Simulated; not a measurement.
The relaxed structure here is a generated cell of Si2W: the first start was made by placing the elements on the sites of a structure type, and the end was not matched to a known phase here, so it may be hypothetical. Known forms of Si2W include space group No. 139.

One stationary structure of Si2W. Method: r2SCAN (plane waves to 500 eV, PAW, scalar-relativistic).

```xyz
3
Lattice="4.3427 0.0000 0.0000 -2.1713 3.7609 0.0000 0.0000 0.0000 2.6191" Properties=species:S:1:pos:R:3 pbc="T T T"
W      0.0000     0.0000     2.3436
Si     2.1713     1.2536     1.5766
Si     0.0000     2.5072     1.5766
```

Question: Find the space group and the Wyckoff positions (tolerance 0.01 Å).

Answer: Space group P6mm (No. 183); a = 4.343 Å, b = 4.343 Å, c = 2.619 Å, α = 90.00°, β = 90.00°, γ = 120.00°

```tsv
atom	site	symmetry	x	y	z
W	1a	6mm	0.0000	0.0000	0.8948
Si	2b	3m.	0.3333	0.6667	0.6019
```

Question: Give the shortest distances between elements (the closest pairs, up to four, under 3.6 Å).

Answer: Si–Si 2.51 Å; W–W 2.62 Å; Si–W 2.62 Å.

The volume per atom is 14.26 Å³ and the band gap is zero (metallic). The density of states at the Fermi level is about 0.37 states/eV/atom (0.05 eV Fermi–Dirac broadening, 12×12×18 k-mesh).

No spin polarisation in the result.

The run could not lose the symmetry of its start, so the end can be a saddle point.

It was reached from a disturbed copy of a P6/mmm (No. 191) cell, against which it lies -0.07 eV/atom.
